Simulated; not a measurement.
MoN4Si2:
```
CELL_PARAMETERS angstrom
      2.90957     0.00000     0.00000
     -1.45478     2.51976     0.00000
      0.00000     0.00000    40.00000
ATOMIC_POSITIONS crystal
  N  0.33333 0.66667 0.41244
  Si 0.66667 0.33333 0.42515
  N  0.66667 0.33333 0.46885
  Mo 0.00000 0.00000 0.50000
  N  0.66667 0.33333 0.53115
  Si 0.66667 0.33333 0.57485
  N  0.33333 0.66667 0.58756
```
The layer is periodic in x and y and isolated along z.

In-plane strain on the PBE-relaxed layer, atoms relaxed; plane-wave PAW PBE. Band edges on the k-mesh, from the upper vacuum level. Strained cells keep their symmetry and size, so buckling under compression is not allowed; words on stability below refer to the unstrained layer.

| strain x / y (%) | ΔE (meV/atom) | tension xx (N/m) | tension yy (N/m) | thickness (Å) | VBM (eV) | CBM (eV) |
|---|---|---|---|---|---|---|
| -4 / -4 | 77.4 | -32.04 | -32.04 | 7.17 | -5.83 | -3.16 |
| -2 / -2 | 18.6 | -14.79 | -14.79 | 7.08 | -5.60 | -3.38 |
| -1 / 0 | … | … | … | … | … | … |
| 0 / 0 | 0.0 | 0.01 | 0.01 | 7.00 | -5.35 | -3.63 |
| 1 / 0 | 1.7 | 5.16 | 1.50 | 6.99 | -5.31 | -3.69 |
| 2 / 2 | 17.1 | 12.55 | 12.55 | 6.93 | -5.20 | -3.88 |
| 4 / 4 | … | … | … | … | … | … |

**Question.** Complete the blanks.

**Answer.** 
- -1 / 0, ΔE (meV/atom): 1.8
- -1 / 0, tension xx (N/m): -5.46
- -1 / 0, tension yy (N/m): -1.53
- -1 / 0, thickness (Å): 7.02
- -1 / 0, VBM (eV): -5.41
- -1 / 0, CBM (eV): -3.56
- 4 / 4, ΔE (meV/atom): 65.5
- 4 / 4, tension xx (N/m): 23.02
- 4 / 4, tension yy (N/m): 23.02
- 4 / 4, thickness (Å): 6.87
- 4 / 4, VBM (eV): -5.12
- 4 / 4, CBM (eV): -4.15

Space group P-6m2 (MA2Z4 (prismatic core, outer Z over the empty site)-type). The layer was typed in or built on a layer type; whether it exists free-standing was not checked. The cell was relaxed with PBE under the symmetry of its start; whether a distortion lowers the energy is not shown. No spin polarisation was allowed. Spin–orbit coupling is left out wherever it is not named.

Potentials: the later of the program's two PAW sets.

Edges and masses are those of Kohn–Sham bands, whose gap is no quasiparticle gap.
